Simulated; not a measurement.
Problem. SnSe (rock salt, space group No. 225) is relaxed with DFT-PBE with PAW potentials. What lattice parameters of the conventional cell result?

Solution. a = 6.057 Å.

Problem. Is it a metal or does it have a gap at this level?

Solution. No gap at this level.

Space group Fm-3m (rock salt). The workflow started from a Materials Project entry (that database holds measured and hypothetical structures alike); the Crystallography Open Database files this formula in space group No. 225, but the cells were not matched. It is not the phase usual at ambient conditions (space group No. 62). Symmetry was held in the PBE relaxation; phonons on a q-mesh show weakly imaginary modes. Scalar-relativistic: spin–orbit coupling is off unless named, which matters more the heavier the elements.

Potentials: the later of the program's two PAW sets.
